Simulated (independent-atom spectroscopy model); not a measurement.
**X-ray reflectivity of WO₃ / Sn / Zr / Al₂O₃**

Simulated: specular X-ray reflectivity by Parratt recursion with Névot-Croce roughness and Henke factors; no beam divergence or background; θ is the grazing angle of incidence, not 2θ. Photon energy 10000 eV; layers from the top.

| layer | density (g/cm³) | thickness (nm) | roughness of its top (nm) |
| --- | --- | --- | --- |
| WO₃ | 6.52 | 25.3 | 0.71 |
| Sn | 6.55 | 11.9 | 0.53 |
| Zr | 6.36 | 11.3 | 0.67 |
| Al₂O₃ | 3.95 | substrate | 0.21 |

(θ (°), log₁₀ R): (0.070, -0.01), (0.090, -0.02), (0.110, -0.02), (0.130, -0.02), (0.150, -0.03), (0.170, -0.04), (0.190, -0.04), (0.210, -0.06), (0.230, -0.08), (0.250, -0.13), (0.270, -0.57), (0.290, -0.69), (0.310, -1.07), (0.330, -1.25), (0.350, -1.77), (0.370, -1.34), (0.390, -1.76), (0.410, -1.88), (0.430, -1.86), (0.450, -2.47), (0.470, -2.14), (0.490, -2.06), (0.510, -2.50), (0.530, -2.47), (0.550, -2.43), (0.570, -3.04), (0.590, -2.78), (0.610, -2.49), (0.630, -2.79), (0.650, -3.30), (0.670, -2.91), (0.690, -3.05), (0.710, -3.70), (0.730, -3.14), (0.750, -3.00), (0.770, -3.44), (0.790, -3.72), (0.810, -3.36), (0.830, -3.64), (0.850, -4.20)

The reflectivity stays below one half from 0.27° on. Away from its ends the grid shows 8 minima deeper than 0.02 in log₁₀ R, and log₁₀ R is -4.2 at 0.85°. Above the critical angle this step would barely resolve the fastest fringes.
